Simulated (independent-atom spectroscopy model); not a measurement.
# X-ray reflectivity of SrTiO₃ / InP

Model calculation of the specular X-ray reflectivity by Parratt recursion with Névot-Croce roughness and Henke factors; no beam divergence or background; θ is the grazing angle of incidence, not 2θ. Photon energy 8047.8 eV; layers from the top.

```
 layer  density (g/cm³)  thickness (nm)  roughness of its top (nm)
SrTiO₃             4.94            12.7                       0.81
   InP             4.81       substrate                       0.95
```

(θ (°), log₁₀ R): (0.100, -0.01), (0.150, -0.02), (0.200, -0.04), (0.250, -0.06), (0.300, -0.21), (0.350, -0.84), (0.400, -1.39), (0.450, -1.76), (0.500, -1.97), (0.550, -2.15), (0.600, -2.35), (0.650, -2.60), (0.700, -2.83), (0.750, -3.02), (0.800, -3.14), (0.850, -3.26), (0.900, -3.40), (0.950, -3.58), (1.000, -3.77), (1.050, -3.95), (1.100, -4.08), (1.150, -4.18), (1.200, -4.30), (1.250, -4.44), (1.300, -4.62), (1.350, -4.80), (1.400, -4.95), (1.450, -5.08), (1.500, -5.19), (1.550, -5.32), (1.600, -5.47), (1.650, -5.64), (1.700, -5.82), (1.750, -5.97), (1.800, -6.11), (1.850, -6.24), (1.900, -6.38), (1.950, -6.55), (2.000, -6.72), (2.050, -6.90), (2.100, -7.06), (2.150, -7.21), (2.200, -7.36), (2.250, -7.52), (2.300, -7.70), (2.350, -7.89), (2.400, -8.07), (2.450, -8.24), (2.500, -8.41), (2.550, -8.58), (2.600, -8.76), (2.650, -8.95)

The reflectivity stays below one half from 0.35° on. Away from its ends the grid shows no minima deeper than 0.02 in log₁₀ R, and log₁₀ R is -9.0 at 2.65°.
